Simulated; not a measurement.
La:
Space group P6₃/mmc (No. 194); a = b = 3.6525 Å, c = 5.9782 Å, α = β = 90.00°, γ = 120.00°

```tsv
atom	site	symmetry	x	y	z
La	2c	-6m2	0.3333	0.6667	0.2500
```

Relaxed at zero pressure with PBEsol in a plane-wave PAW code.

Q: The volume is raised by 6 % and shape and atoms relax at that volume. What pressure results, and how do the axes share the change?

A: -1.5 GPa; a 2.2 %, b 2.2 %, c 1.5 %; the energy rises by 10 meV/atom.

Q: Give the new structure.

A: 
Space group P6₃/mmc (No. 194); a = 3.733 Å, b = 3.733 Å, c = 6.067 Å, α = 90.00°, β = 90.00°, γ = 120.00°

```csv
atom,site,symmetry,x,y,z
La,2c,-6m2,0.3333,0.6667,0.2500
```

The phase is kept; no other phase was compared at this pressure.

Space group P6_3/mmc (hcp (Mg type)). The workflow started from an entry of the Crystallography Open Database (COD). Its sites differ from those of the usual phase in this space group: another stacking or structure type. Symmetry was held in the PBEsol relaxation; its stability against distortions is not shown here. Axis ratios of metals converge slowly with the k-mesh, so a and c are less sure than the volume. Scalar-relativistic: spin–orbit coupling is off unless named, which matters more the heavier the elements.

Potentials: the earlier of the program's two PAW sets. The files were generated under PBE; for other functionals the program regenerates the frozen cores, and for LDA and PBEsol the local potential too.
